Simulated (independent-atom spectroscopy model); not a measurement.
Simulated ion backscattering from a thin film (Rutherford cross sections with L'Ecuyer screening, mean atomic weights, no energy loss or resonances); ideal resolution, and atoms about as light as the ion give no peak. Conditions: 2 MeV ⁴He ions, scattering angle 170°.

Problem. Which composition gives this spectrum?

```csv
energy (keV),relative intensity
725,13.6
1403,52.1
1557,100.0
```

In this model the signal per atom, relative to the largest, is 0.0678 for the peak at 725, 0.521 for the peak at 1403, 1.00 for the peak at 1557.

A. Sc₂Cu₂O
B. Sc₂Cu₃O₄
C. ScCuO₂
D. ScCu₂O₄

Solution. C. Assignments: 725 O, 1403 Sc, 1557 Cu. Intensity over signal per atom gives O 13.6/0.0678 ≈ 200, Sc 52.1/0.521 ≈ 100, Cu 100.0/1.00 ≈ 100, in the ratio 2 : 1 : 1.
